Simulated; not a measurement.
Ti3AlB:
```xyz
5
Lattice="4.2568 0.0000 0.0000 0.0000 4.2568 0.0000 0.0000 0.0000 4.2568" Properties=species:S:1:pos:R:3 pbc="T T T"
Al     0.0000     0.0000     0.0000
Ti     0.0000     2.1284     2.1284
Ti     2.1284     0.0000     2.1284
Ti     2.1284     2.1284     0.0000
B      2.1284     2.1284     2.1284
```

Relaxed with r²SCAN.

Problem. Map the valence electron density (e/Å³), cut off at 0.6 on the plane through (0.000, 0.000, 0.000) spanned by u = [1, 0, 0] and v = [0, 1, 1] in lattice vectors, from the unnamed program at the r²SCAN level (PAW).

Solution. x is the fraction of u, y of v (the angle between them is 90°; rows are the nearest grid lines); atoms in the plane: Al at (0.00, 0.00), Ti at (0.00, 0.50), B at (0.50, 0.50).
```
|   .::::......::::.   |
|   .::::......::::.   |
|..::::::......::::::..|
|:::::::........:::::::|
|:::::::........:::::::|
|::::::::::::::::::::::|
|::::::::------::::::::|
|::::::--======--::::::|
|+=-::--=+****+=--::-=+|
|@@@@*+*#@@@@@@#*+*@@@@|
|@@@@@*#@@@@@@@@#*@@@@@|
|@@@@@%%@@@@@@@@%%@@@@@|
|@@@@@%%@@@@@@@@%%@@@@@|
|@@@@@*#@@@@@@@@#*@@@@@|
|@@@@*+*#@@@@@@#*+*@@@@|
|+=-::--=+****+=--::-=+|
|::::::--======--::::::|
|::::::::------::::::::|
|::::::::::::::::::::::|
|:::::::........:::::::|
|:::::::........:::::::|
|..::::::......::::::..|
|   .::::......::::.   |
|   .::::......::::.   |
```
Scale: ten equal steps from 0.046 (start of ' ') to 0.600 (end of '@'), in the order ' .:-=+*#%@'; x runs from 0.000 to 1.00, y from 0.000 (bottom) to 1.00 (top).

The density is the valence pseudo-density with augmentation charge, so density and ELF within about 1 Å of a nucleus are not all-electron values.

Space group Pm-3m (anti-perovskite). The start of the workflow was typed in or built on a structure type; neither database checked (COD, Materials Project) lists it. Its standing as an ambient phase is unchecked. Symmetry was held in the r²SCAN relaxation; its stability against distortions is not shown here. No spin polarisation was allowed.

Potentials: the earlier of the program's two PAW sets. The files were generated under PBE; for other functionals the program regenerates the frozen cores, and for LDA and PBEsol the local potential too.
